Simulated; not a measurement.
ZrO$_{2}$ in space group P4_2/nmc (No. 137; Zr on 2a, O on 4d) at seven volumes, LDA in a plane-wave PAW code, shape and atoms relaxed at each. One row is withheld.

```json
[
 {"V (Å³/atom)": "9.810", "P (GPa)": "24.88", "gap on the k-mesh (eV)": "3.70"},
 {"V (Å³/atom)": "10.134", "P (GPa)": "15.00", "gap on the k-mesh (eV)": "3.86"},
 {"V (Å³/atom)": "10.457", "P (GPa)": "6.77", "gap on the k-mesh (eV)": "3.93"},
 {"V (Å³/atom)": "10.781", "P (GPa)": "-0.02", "gap on the k-mesh (eV)": "3.98"},
 {"V (Å³/atom)": "11.104", "P (GPa)": "-5.58", "gap on the k-mesh (eV)": "3.98"},
 {"V (Å³/atom)": "11.428", "P (GPa)": "?", "gap on the k-mesh (eV)": "?"},
 {"V (Å³/atom)": "11.751", "P (GPa)": "-13.64", "gap on the k-mesh (eV)": "3.94"}
]
```

Fit the shown pressures and predict the withheld one.

P = (3/2)B₀(x^(7/2) − x^(5/2))[1 + (3/4)(B′ − 4)(x − 1)] with x = (V₀/V)^(2/3). Least squares on the six rows gives V₀ = 10.781 Å³/atom, B₀ = 203 GPa, B′ = 5.64. At V = 11.428, x = 0.9619 and P = -10.04 GPa. The run itself gave -10.08 GPa.

Do the same for the gap.

A parabola in y = ln(V/V₀) gives E_g = 3.98 + (1.1)y + (-19)y² eV; at y = 0.0583 that is 3.98 eV. The run gave 3.96 eV.

This is a known high-temperature phase of the composition, computed here at zero temperature and at the pressures listed. The LDA relaxation kept the symmetry of its start; whether a distortion lowers the energy is not shown. No spin polarisation was allowed. Scalar-relativistic: spin–orbit coupling is off unless named, which matters more the heavier the elements.

Potentials: the later of the program's two PAW sets.
